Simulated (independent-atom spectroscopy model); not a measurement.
# Electron backscattering and penetration of Sn

Material: Sn, density 7.31 g/cm³ (nominal value). Simulated by single-scattering Monte Carlo in a thick homogeneous target (6000 tracks per energy, so values carry statistical noise): Dirac partial-wave elastic cross sections of free atoms and continuous slowing down by the Joy-Luo formula, without straggling or secondary electrons. Tracks are followed down to 3 % of the beam energy or 100 eV, whichever is larger.

Input settings:

```yaml
task: "sem"
elements: ["Sn"]
counts: [1]
density: 7.31   # g/cm^3
beam_energy: [7, 15, 30]   # keV
tilt: 45   # deg
```

Beam tilt 45° from the normal.

```tsv
beam (keV)	backscatter coefficient	mean exit energy / beam energy	depth holding 99 % of tracks (nm)	median deposition depth (nm)	radius holding 90 % of exits (nm)
7	0.50	0.76	240	62	130
15	0.51	0.78	780	210	440
30	0.50	0.79	2400	660	1300
```

Run: 1.6 s of CPU time on 1 thread of Intel(R) Xeon(R) Processor @ 2.60GHz (shared host), peak memory 0.87 GiB.
